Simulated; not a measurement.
In DFT-r²SCAN with PAW potentials, Cu$_{3}$HO in the anti-perovskite structure (Pm-3m) relaxes to a = 3.867 Å. O has 6 nearest neighbours from 1.93 Å (octahedral). Its formation energy from the elements is 31 kJ/mol-atom, with no fitted shifts.

It is gapped at this level: 0.07 eV (direct). The valence maximum lies at X and the conduction minimum at X (3 equivalent valleys). HSE06 on the same cell gives 0.89 eV. The magnetic state found is non-magnetic (starting moments vanished).

An equation-of-state fit gives a bulk modulus of 107 GPa. The relaxed-ion elastic constants in GPa are C11 = 158, C12 = 82.2, C44 = -0.3. Bader charges are Cu +0.54, H -0.42, O -1.21 e.

The start of the workflow was typed in or built on a structure type; neither database checked (COD, Materials Project) lists it. Whether it is the stable phase at ambient conditions was not checked. The r²SCAN relaxation kept the symmetry of its start; its stability against distortions is not shown here. The workflow began spin-polarised and lost its moments. The volume moved by 28 % from the start of the relaxation. Its formation energy is positive at this level, so the cell may be metastable or incomplete. No Hubbard U is applied. The references are the lowest solids computed at this level, not always the standard phases (solids in place of the gases).

Potentials: the earlier of the program's two PAW sets. The files were generated under PBE; for other functionals the program regenerates the frozen cores, and for LDA and PBEsol the local potential too.
